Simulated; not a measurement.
WSeS and its competing phases

Computed with DFT PBE, scalar-relativistic, plane waves, PAW. All cells share a 420 eV cutoff and Γ-centred k meshes spaced at most about 0.3 Å⁻¹ (about 0.25 or finer for metals, 2π included). No spin polarisation.

Formation energies are uncorrected and refer to the elements' standard structures at the same level.

All energies are static (0 K, no zero-point motion). Weakly bound directions are ill-defined at this level, which has no dispersion term (WSeS I4mm, WS2 P6_3/mmc, WSe2 P6_3/mmc). Spin–orbit coupling, which can matter for W, is left out. The reference forms of S and Se are held partly by dispersion forces, which this level lacks.

The competitors are the elements and 8 reference phases of this chemical system (from databases or known types: W2Se3S, W3Se2S4, WS, WS2, WSe, WSe2, WSe3, WSeS), relaxed at the same level; other known phases may be missing.

The candidate was reached from: random cell.

```
W Se S
1.0
    -1.51280    1.51280    6.70066
     1.51280   -1.51280    6.70066
     1.51280    1.51280   -6.70066
W Se S
1 1 1
Direct
  0.00840 0.00840 0.00000
  0.62832 0.62832 0.00000
  0.40398 0.40398 0.00000
```

Task: Is it stable, and against what?

Result: Not stable. Its formation energy is -0.262 eV/atom. The lowest competing mixture at this composition is this:

```json
{"phase": "WS2", "space group": "P6_3/mmc (No. 194)", "source": "Materials Project", "share of atoms": "0.5000", "ΔE_f (eV/atom)": "-0.833"}
{"phase": "WSe2", "space group": "P6_3/mmc (No. 194)", "source": "COD", "share of atoms": "0.5000", "ΔE_f (eV/atom)": "-0.561"}
```

The mixture lies at -0.697 eV/atom, and the candidate lies 0.43 eV/atom above it (0.44 eV/atom from unrounded values). The candidate matches no cell in the subsets of the Crystallography Open Database and the Materials Project at hand. A phase this far over the hull is unlikely to be made.
